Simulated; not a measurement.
In the unnamed program at the PBE level (PAW), LaGa2 in the hexagonal phase (P6/mmm; La on 1a, Ga on 2d) relaxes to a = 4.332 Å, c = 4.460 Å. Its formation energy from the elements is -0.70 eV/atom, with no fitted shifts.

Electronic character: metallic (no gap).

The first step of the workflow began from a Materials Project structure, measured or hypothetical; the Crystallography Open Database files this formula in space group No. 191, but the cells were not matched. Whether it is the stable phase at ambient conditions was not checked. The PBE relaxation kept the symmetry of its start; whether a distortion lowers the energy is not shown. Axis ratios of metals converge slowly with the k-mesh, so a and c are less sure than the volume. The references are the lowest solids computed at this level, not always the standard phases. Scalar-relativistic: spin–orbit coupling is off unless named, which matters more the heavier the elements.

Potentials: the earlier of the program's two PAW sets.
